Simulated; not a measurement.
Al₃InN₄: course of a relaxation

These are results of an electronic-structure code, DFT PBE, scalar-relativistic, plane waves, PAW, not measurements. Settings: 420 eV cutoff, 10×8×6 k-mesh, Gaussian smearing of 0.10 eV, no spin polarisation.

What was changed: 3 of 4 In sites taken by Al, cell and atoms relaxed.

Command:

```bash
dft run input.yaml --threads 1 --pin off --max-ram 2560MiB --backend cpu --events-out ev --progress --plain --runs-dir out
```

Input:

```yaml
crystal:
  lattice:
    - [1.6214039128, 2.8083539566, 0.0]
    - [0.0, 0.0, 5.2102830572]
    - [4.8642117385, -2.8083539566, 0.0]
  atoms:
    - { symbol: Al, position: [0.5, 0.9970495041, 0.8333333333] }
    - { symbol: Al, position: [0.0, 0.9970495041, 0.3333333333] }
    - { symbol: In, position: [0.5, 0.4970495041, 0.1666666667] }
    - { symbol: Al, position: [0.0, 0.4970495041, 0.6666666667] }
    - { symbol: "N", position: [0.5, 0.3779504959, 0.8333333333] }
    - { symbol: "N", position: [0.0, 0.3779504959, 0.3333333333] }
    - { symbol: "N", position: [0.5, 0.8779504959, 0.1666666667] }
    - { symbol: "N", position: [0.0, 0.8779504959, 0.6666666667] }
basis:
  ecutwfc: 420
kpoints:
  mp_grid: { grid: [10, 8, 6] }
hamiltonian:
  xc: pbe
scf:
  occupations: { method: gaussian, width: 0.1 }
output:
  forces: true
  stress: true
  eigenvalues: true
relax:
  adjacent_minimum: "off"
  f_tol: 0.015
  max_steps: 60
  cell: { stress_tol: 0.15 }
```

F is the free energy. Steps run on the plane waves of an earlier cell, but the last one, and at times one on the way, on a freshly chosen basis, so a repeated geometry can differ a little in energy.

Steps:

| step | F − F(1) (eV) | largest force component (eV/Å) | V (Å³/atom) | P (GPa) |
| --- | --- | --- | --- | --- |
| 1 | 0.0000 | 4.234 | 11.862 | 5.07 |
| 2 | -1.1031 | 1.116 | 12.082 | -2.64 |
| 3 | -1.2256 | 0.154 | 11.853 | 0.33 |
| 4 | -1.2281 | 0.060 | 11.862 | 0.15 |
| 5 | -1.2282 | 0.014 | 11.872 | -0.01 |
| 6 | -1.2285 | 0.014 | 11.872 | 0.00 |

Relaxed structure:

```yaml
crystal:
  lattice:
    - [1.61110, 2.79051, 0.00000]
    - [0.01129, -0.00652, 5.23416]
    - [4.87708, -2.81578, 0.01406]
  atoms:
    - { symbol: Al, position: [0.50000, 0.99783, 0.82648] }
    - { symbol: Al, position: [0.00000, 0.00116, 0.34075] }
    - { symbol: In, position: [0.50000, 0.49955, 0.16343] }
    - { symbol: Al, position: [0.00000, 0.49541, 0.66659] }
    - { symbol: N, position: [0.50000, 0.36557, 0.80544] }
    - { symbol: N, position: [0.00000, 0.35781, 0.36433] }
    - { symbol: N, position: [0.50000, 0.91486, 0.16460] }
    - { symbol: N, position: [0.00000, 0.86781, 0.66838] }
```

Symmetry: Pm, No. 6, monoclinic system. Conventional cell: a = 5.234 Å, b = 3.222 Å, c = 5.632 Å, α = 90.00°, β = 90.29°, γ = 90.00°. Around Al (site symmetry m) lie 4 N at 1.93 to 1.96 Å. Al (site symmetry m) is surrounded by 4 N at 1.87 to 1.97 Å. In (site symmetry m) has 4 N at 2.10 to 2.17 Å as nearest neighbours. Around Al (site symmetry m) lie 4 N at 1.85 to 1.95 Å. N (site symmetry m) has 3 Al at 1.91 to 1.93 Å and 1 In at 2.14 Å as nearest neighbours. Around N (site symmetry m) lie 2 Al at 1.85 to 1.87 Å and 2 In at 2.10 Å. N (site symmetry m) has 3 Al at 1.95 Å and 1 In at 2.17 Å as nearest neighbours. N (site symmetry m) is surrounded by 4 Al at 1.95 to 1.97 Å.

The run converged. The run took 2 min on 1 thread of Intel(R) Xeon(R) 6975P-C (Granite Rapids) (shared host), peak memory 0.67 GiB.